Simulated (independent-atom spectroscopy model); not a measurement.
**Electron backscattering and penetration of Dy₂Ga₃Fe₁₄C₂**

Material: Dy₂Ga₃Fe₁₄C₂, density 8.34 g/cm³ (from a DFT-relaxed cell). Monte Carlo simulation with 6000 electron tracks, free-atom Dirac elastic cross sections and the Joy-Luo stopping power; no straggling, secondaries or channelling.

Beam tilt 0° from the normal.

```tsv
beam (keV)	backscatter coefficient	mean exit energy / beam energy	depth holding 99 % of tracks (nm)	median deposition depth (nm)	radius holding 90 % of exits (nm)
3	0.33	0.70	56	17	29
25	0.32	0.71	1600	500	920
50	0.33	0.70	5100	1600	2800
```

Run: 2.6 s of CPU time on 1 thread of Intel(R) Xeon(R) Processor @ 2.60GHz (shared host), peak memory 0.87 GiB.
